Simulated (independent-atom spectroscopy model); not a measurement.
**X-ray reflectivity of Fe / CeO₂ / Si**

Calculated: specular X-ray reflectivity by Parratt recursion with Névot-Croce roughness and Henke factors; no beam divergence or background; θ is the grazing angle of incidence, not 2θ. Photon energy 8047.8 eV; layers from the top.

| layer | density (g/cm³) | thickness (nm) | roughness of its top (nm) |
| --- | --- | --- | --- |
| Fe | 7.7 | 29.9 | 0.95 |
| CeO₂ | 6.88 | 2.28 | 0.76 |
| Si | 2.33 | substrate | 0.76 |

```csv
θ (°),log₁₀ R
0.08,-0.03
0.11,-0.04
0.14,-0.05
0.17,-0.06
0.2,-0.07
0.23,-0.09
0.26,-0.11
0.29,-0.14
0.32,-0.18
0.35,-0.26
0.38,-0.45
0.41,-0.79
0.44,-0.98
0.47,-1.43
0.5,-1.38
0.53,-1.54
0.56,-2.03
0.59,-1.95
0.62,-1.90
0.65,-2.25
0.68,-2.62
0.71,-2.37
0.74,-2.40
0.77,-2.80
0.8,-3.08
0.83,-2.82
0.86,-2.85
0.89,-3.23
0.92,-3.52
0.95,-3.26
0.98,-3.26
1.01,-3.63
1.04,-3.98
1.07,-3.69
1.1,-3.65
1.13,-3.98
1.16,-4.49
1.19,-4.15
1.22,-4.00
1.25,-4.27
1.28,-5.00
1.31,-4.70
1.34,-4.37
1.37,-4.50
1.4,-5.19
1.43,-5.50
1.46,-4.81
1.49,-4.76
1.52,-5.19
1.55,-7.35
1.58,-5.39
1.61,-5.09
1.64,-5.28
1.67,-6.14
1.7,-6.26
1.73,-5.54
1.76,-5.51
1.79,-5.93
1.82,-7.07
1.85,-6.16
```

The reflectivity stays below one half from 0.38° on. Away from its ends the grid shows 12 minima deeper than 0.02 in log₁₀ R, and log₁₀ R is -6.2 at 1.85°.
